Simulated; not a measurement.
Energy ranking of Ba2BCl structures

The calculation used an electronic-structure code, DFT PBE, scalar-relativistic, plane waves, PAW. All cells share a 420 eV cutoff and Γ-centred k meshes spaced at most about 0.3 Å⁻¹ (about 0.25 or finer for metals, 2π included). No spin polarisation.

Energies over the elements count from the elements' standard structures at the same level (Cl₂ as a molecule), with no fitted energy shifts.

All energies are static (0 K, no zero-point motion). The comparison covers the computed candidates alone. A magnetic state wasn't ruled out in cells without spin, among them P4/mmm, P-6m2, P6_3/mmc, R-3m, P6/mmm.

Invented guesses were relaxed alike, and ends that match in structure were merged. ΔE counts from the first row. Coordination counts B or Ba atoms around Cl (for each partner element, those within 1.25 times its shortest distance or 1.15 times the sum of covalent radii, where it is the nearest in units of that sum or under 1.3; the shortest distance is added where it is long for a bond). The ends were matched against large subsets of the Crystallography Open Database and the Materials Project, so a missing match doesn't prove that a structure is unreported.

```tsv
#	reached from	type and space group	atoms	Å³/atom	coordination	ΔE (meV/atom)	gap on mesh (eV)	in databases
1	BaEuS2 type (P4/mmm)	P4/mmm (No. 123)	4	31.9	Cl 6	0	0.00	no match
2	Mn2SbAs type (P-6m2)	P-6m2 (No. 187)	4	32.6	Cl 6	32	0.00	no match
3	ScAuO2 type (P6_3/mmc)	P6_3/mmc (No. 194)	8	42.5	Cl 2	150	0.00	no match
4	ScCuO2 type (R-3m)	R-3m (No. 166)	4	43.5	Cl 6	673	0.00	no match
5	random cell	P6/mmm (No. 191)	4	36.2	Cl 12 from 4.2 Å	945	0.00	no match
```

The lowest: Space group P4/mmm (No. 123), tetragonal, a = 4.510 Å, c = 6.282 Å. Around Ba on its first site lie 2 B at 3.14 Å and 4 Cl at 3.19 Å; Ba on its second site is surrounded by 2 Cl at 3.14 Å and 4 B at 3.19 Å; B is surrounded by 6 Ba at 3.14–3.19 Å; Cl is surrounded by 6 Ba at 3.14–3.19 Å. Its energy over the elements is −0.47 eV/atom. Whether it is stable depends on the other phases of the system, which aren't compared here. An observed structure of this formula, if there is one, may be missing.

```yaml
crystal:
  lattice:
    - [4.51011, 0.00000, 0.00000]
    - [0.00000, 4.51011, 0.00000]
    - [0.00000, 0.00000, 6.28246]
  atoms:
    - { symbol: Ba, position: [0.00000, 0.00000, 0.50000] }
    - { symbol: Ba, position: [0.50000, 0.50000, 0.00000] }
    - { symbol: B, position: [0.00000, 0.00000, 0.00000] }
    - { symbol: Cl, position: [0.50000, 0.50000, 0.50000] }
```

The second: Space group P-6m2 (No. 187), hexagonal, a = 4.225 Å, c = 8.442 Å. Ba has 3 B at 3.08 Å, 3 Cl at 3.38 Å and 1 Ba at 3.76 Å; around B lie 6 Ba at 3.08 Å; Cl has 6 Ba at 3.38 Å. Counting B or Ba atoms around Cl, the first and the second both have Cl 6. Cells relaxed within their symmetry can be saddle points.

```cif
data_structure
_symmetry_space_group_name_H-M 'P 1'
_symmetry_Int_Tables_number 1
_cell_length_a 4.2249
_cell_length_b 4.2249
_cell_length_c 8.4420
_cell_angle_alpha 90.000
_cell_angle_beta 90.000
_cell_angle_gamma 120.000
_cell_volume 130.50
loop_
_atom_site_label
_atom_site_type_symbol
_atom_site_fract_x
_atom_site_fract_y
_atom_site_fract_z
_atom_site_occupancy
Ba1 Ba 0.66667 0.33333 0.77710 1
Ba2 Ba 0.66667 0.33333 0.22290 1
B1 B 0.00000 0.00000 0.00000 1
Cl1 Cl 0.33333 0.66667 0.50000 1
```

Some structure types and database cells were kept out of the candidates from the start, so a known form may be missing.
